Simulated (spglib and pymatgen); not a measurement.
Space group Cmcm (No. 63); a = 3.749 Å, b = 11.891 Å, c = 5.708 Å, α = 90.00°, β = 90.00°, γ = 90.00°

```csv
atom,site,symmetry,x,y,z
Sn,4c,m2m,0.0000,0.1528,0.2500
S,4c,m2m,0.0000,0.1979,0.7500
```

Do the factor-group analysis of the Γ-point phonons.

Point group mmm, 4 atoms in the primitive cell, 12 modes. Γ = 2Ag + 2B1g + 2B3g + 2B1u + 2B2u + 2B3u. Acoustic: B1u + B2u + B3u. IR active: B1u + B2u + B3u. Raman active: 2Ag + 2B1g + 2B3g. Silent: none. (Labels as in phonopy's character tables, standard setting.)

Coordinates from mp-1379 of the Materials Project (computed, not measured). (spglib and pymatgen; tolerance 0.01 Å.)
